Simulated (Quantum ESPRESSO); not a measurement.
# Planted mistakes on one cell of Ti4FO6N

Calculated results; nothing here was measured. They come from pw.x of Quantum ESPRESSO 7.5, a plane-wave density functional program, with PseudoDojo standard norm-conserving files (v0.5 for PBE, v0.4.1 for LDA and PBEsol). The cells are made up: elements, strain and atom displacements were drawn at random, and nothing was relaxed. There is no spin polarisation, spin-orbit coupling or dispersion term.

The cell has 12 sites of a fluorite lattice. Sites 1 to 4 hold Ti Ti Ti Ti; sites 5 to 12 hold F O O O O O N O. Cell vectors in Å: (4.845, -0.027, -0.035); (-0.027, 4.715, -0.021); (-0.035, -0.021, 4.759). Settings: PBE, cutoff 1143 eV, 5 x 5 x 5 k mesh shifted by half a step, Fermi-Dirac smearing of 0.025 eV.

The intended run has a self-consistency threshold of 1e-07 eV, a smearing term of 0.000 eV, a pressure of 20.39 GPa and 21 iterations. Each further run changes one thing: all lengths scaled by 1.0073; atoms of sites 8 and 11 exchanged; cutoff 806 eV; files of LDA; k mesh 1 x 1 x 1; one electron removed; smearing 0.39 eV; threshold 0.1 eV. A coarse mesh keeps the shift, and a charged cell sits in a uniform background.

```
run  change of free energy (eV)  smearing term -TS (eV)  change of P (GPa)  largest change of a force component (eV/Å)  iterations
  A                      -0.257                   0.000              -6.46                                       0.190          22
  B                      -0.379                  -1.250               1.43                                       0.396          21
  C                       1.476                   0.000             -16.33                                       0.057          23
  D                       5.872                   0.000             -15.96                                       0.161          21
  E                     -12.640                  -0.007             -26.51                                       1.047          21
  F                       0.164                   0.000               0.36                                       1.678          25
  G                       0.058                   0.000              -2.76                                       0.138           8
  H                      -1.948                   0.000              -1.99                                       2.167          32
```

A rerun of the intended cell at 1437 eV and k mesh 7 x 7 x 7 moved values by no more than 0.003 eV in the cell's energy, 0.05 GPa in stress and 0.004 eV/Å in force.

Question: which change belongs to which run?

## Worked reading

Run G has the fewest iterations, as a run stopped early does. Run B has the largest smearing term, as wide smearing gives. Run A changes the volume by a factor of 1.0221; minus its pressure change over the logarithm of that factor, 296 GPa, is a rough bulk modulus with clamped atoms. Energies from files of another functional, or of a charged cell, have another zero and say nothing on stability; the pressure of a charged cell rests on the program's zero of potential too.

## Key

| run | change |
| --- | --- |
| A | all lengths scaled by 1.0073 |
| B | smearing 0.39 eV |
| C | cutoff 806 eV |
| D | files of LDA |
| E | one electron removed |
| F | atoms of sites 8 and 11 exchanged |
| G | threshold 0.1 eV |
| H | k mesh 1 x 1 x 1 |